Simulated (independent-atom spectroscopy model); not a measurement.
Simulated ion backscattering from a thin film (Rutherford cross sections with L'Ecuyer screening, mean atomic weights, no energy loss or resonances); ideal resolution, and atoms about as light as the ion give no peak. Conditions: 3 MeV ⁷Li ions, scattering angle 120°.

**Question.** Every element of the compound shows at least one peak. Which elements are present, and in what ratio?

| energy (keV) | relative intensity |
| --- | --- |
| 1392 | 11.0 |
| 2263 | 64.7 |
| 2391 | 100.0 |

In this model the signal per atom, relative to the largest, is 0.110 for the peak at 1392, 0.647 for the peak at 2263, 1.00 for the peak at 2391.

**Answer.** NbSiAs. Assignments: 1392 Si, 2263 As, 2391 Nb. Intensity over signal per atom gives Si 11.0/0.110 ≈ 100, As 64.7/0.647 ≈ 100, Nb 100.0/1.00 ≈ 100, in the ratio 1 : 1 : 1.
